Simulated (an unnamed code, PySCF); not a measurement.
**CAuO+ (SMILES [O+]#[C-]->[Au+]): properties at several levels of theory**

**Molecular properties.** Highest occupied level: -16.99 eV (CAM-B3LYP/def2-TZVPD, PySCF) [1]. Highest occupied level: -14.23 eV (PBE/def2-TZVPD, PySCF) [2]. Highest occupied level: -15.54 eV (PBE0/def2-TZVPD, PySCF) [2]. Highest occupied level: -14.51 eV (r2SCAN/def2-TZVPD, PySCF) [1]. Mean static polarisability: 29.4 bohr³ (CAM-B3LYP/def2-TZVPD, PySCF) [1]. Mean static polarisability: 31.2 bohr³ (PBE/def2-TZVPD, PySCF) [2]. Mean static polarisability: 29.4 bohr³ (PBE0/def2-TZVPD, PySCF) [2]. Mean static polarisability: 30.6 bohr³ (r2SCAN/def2-TZVPD, PySCF) [1]. Orbital gap: 8.47 eV (CAM-B3LYP/def2-TZVPD, PySCF) [1]. Orbital gap: 3.51 eV (PBE/def2-TZVPD, PySCF) [2]. Orbital gap: 6.01 eV (PBE0/def2-TZVPD, PySCF) [2]. Orbital gap: 4.17 eV (r2SCAN/def2-TZVPD, PySCF) [1]. Vertical electron affinity (to the doublet; negative means unbound): 7.34 eV (RI-MP2/CBS(def2-TZVPPD,def2-QZVPPD)+[CCSD(T)-MP2]/def2-TZVPPD, the unnamed code) [3]. Vertical ionisation energy (to the doublet): 18.40 eV (RI-MP2/CBS(def2-TZVPPD,def2-QZVPPD)+[CCSD(T)-MP2]/def2-TZVPPD, the unnamed code) [3].

[1] gas phase, geometry TPSSh-D3(BJ)/def2-TZVP. [2] gas phase, geometry B3LYP-D3(BJ)/def2-TZVP. [3] geometry B3LYP-D3(BJ)/def2-TZVP (unnamed code). Frozen core, no spin-orbit coupling.

Each value carries the errors of the level beside it; levels differ from row to row.
